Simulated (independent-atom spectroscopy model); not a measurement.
## X-ray reflectivity of ZrN / GaN

Simulated: specular X-ray reflectivity by Parratt recursion with Névot-Croce roughness and Henke factors; no beam divergence or background; θ is the grazing angle of incidence, not 2θ. Photon energy 8047.8 eV; layers from the top.

```tsv
layer	density (g/cm³)	thickness (nm)	roughness of its top (nm)
ZrN	6.38	3.1	0.83
GaN	6.15	substrate	0.74
```

(θ (°), log₁₀ R): (0.100, -0.01), (0.150, -0.02), (0.200, -0.03), (0.250, -0.04), (0.300, -0.06), (0.350, -0.53), (0.400, -1.10), (0.450, -1.45), (0.500, -1.72), (0.550, -1.95), (0.600, -2.16), (0.650, -2.35), (0.700, -2.53), (0.750, -2.70), (0.800, -2.87), (0.850, -3.03), (0.900, -3.19), (0.950, -3.35), (1.000, -3.51), (1.050, -3.67), (1.100, -3.83), (1.150, -3.99), (1.200, -4.15), (1.250, -4.32), (1.300, -4.48), (1.350, -4.64), (1.400, -4.81), (1.450, -4.97), (1.500, -5.13), (1.550, -5.28), (1.600, -5.44), (1.650, -5.59), (1.700, -5.73), (1.750, -5.88), (1.800, -6.02), (1.850, -6.16), (1.900, -6.30), (1.950, -6.44), (2.000, -6.59), (2.050, -6.74), (2.100, -6.89), (2.150, -7.05), (2.200, -7.21), (2.250, -7.38), (2.300, -7.55), (2.350, -7.73), (2.400, -7.92), (2.450, -8.11), (2.500, -8.32), (2.550, -8.52), (2.600, -8.74), (2.650, -8.96)

The reflectivity stays below one half from 0.35° on. Away from its ends the grid shows no minima deeper than 0.02 in log₁₀ R, and log₁₀ R is -9.0 at 2.65°.
